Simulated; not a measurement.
# Al3Cu and its competing phases

Level of theory: DFT PBE, scalar-relativistic, plane waves, PAW. All cells share a 420 eV cutoff and Γ-centred k meshes spaced at most about 0.3 Å⁻¹ (about 0.25 or finer for metals, 2π included). No spin polarisation.

Energies over the elements count from the elements' standard structures at the same level, with no fitted energy shifts.

All energies are static (0 K, no zero-point motion).

The competitors are the elements and 6 reference phases of this chemical system (from databases or known types: Al2Cu, Al3Cu, Al3Cu2, Al4Cu9, AlCu, AlCu3), relaxed at the same level; other known phases may be missing.

The candidate was reached from: Al and Cu ordered on fcc sites.

```cif
data_structure
_symmetry_space_group_name_H-M 'R-3m:H'
_symmetry_Int_Tables_number 166
_cell_length_a 2.8703
_cell_length_b 2.8703
_cell_length_c 25.6100
_cell_angle_alpha 90.000
_cell_angle_beta 90.000
_cell_angle_gamma 120.000
_cell_volume 182.72
loop_
_atom_site_label
_atom_site_type_symbol
_atom_site_symmetry_multiplicity
_atom_site_Wyckoff_symbol
_atom_site_fract_x
_atom_site_fract_y
_atom_site_fract_z
_atom_site_occupancy
Al1 Al 6 c 0.33333 0.66667 0.92195 1
Al2 Al 3 b 0.66667 0.33333 0.83333 1
Cu1 Cu 3 a 0.00000 0.00000 0.00000 1
```

Question: Into what would it decompose?

Answer: Its formation energy is -0.057 eV/atom. The lowest competing mixture at this composition is this:

```tsv
phase	space group	source	share of atoms	ΔE_f (eV/atom)
Al	-	element	0.2500	0.000
Al2Cu	Fm-3m (No. 225)	Materials Project	0.7500	-0.185
```

The mixture lies at -0.139 eV/atom, and the candidate lies 82 meV/atom above it (81 meV/atom from unrounded values). The candidate matches no cell in the subsets of the Crystallography Open Database and the Materials Project at hand. It is metastable at best. Whether it is a true minimum wasn't tested by phonons.
